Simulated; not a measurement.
TaNO:
Space group P2₁/c (No. 14); a = 4.9531 Å, b = 5.0231 Å, c = 5.1724 Å, α = γ = 90.00°, β = 99.84°

```csv
atom,site,symmetry,x,y,z
Ta,4e,1,0.2942,0.0463,0.2155
N,4e,1,0.5587,0.2560,0.0195
O,4e,1,0.0626,0.3267,0.3464
```

Relaxed at zero pressure with plane-wave PAW PBEsol.

Q: The volume is lowered by 6 % and shape and atoms relax at that volume. What pressure results, and how do the axes share the change?

A: 19.9 GPa; a -2.6 %, b -1.3 %, c -2.3 %; the energy rises by 38 meV/atom.

Q: The gap sampled on the k-mesh is 1.87 eV before. And after?

A: 1.77 eV.

Q: Give the new structure.

A: 
Space group P2₁/c (No. 14); a = 4.823 Å, b = 4.958 Å, c = 5.052 Å, α = 90.00°, β = 99.41°, γ = 90.00°

```
atom  site  symmetry       x       y       z
----  ----  --------  ------  ------  ------
Ta      4e         1  0.2956  0.0460  0.2150
N       4e         1  0.5663  0.2576  0.0155
O       4e         1  0.0671  0.3376  0.3358
```

The phase is kept; no other phase was compared at this pressure.

Space group P2_1/c. The workflow started from a Materials Project entry (that database holds measured and hypothetical structures alike); the Crystallography Open Database files this formula in space group No. 14, but the cells were not matched. Its standing as an ambient phase is unchecked. The cell was relaxed with PBEsol under the symmetry of its start; whether a distortion lowers the energy is not shown. The run is not spin-polarised. Spin–orbit coupling is left out wherever it is not named.

Potentials: the later of the program's two PAW sets.
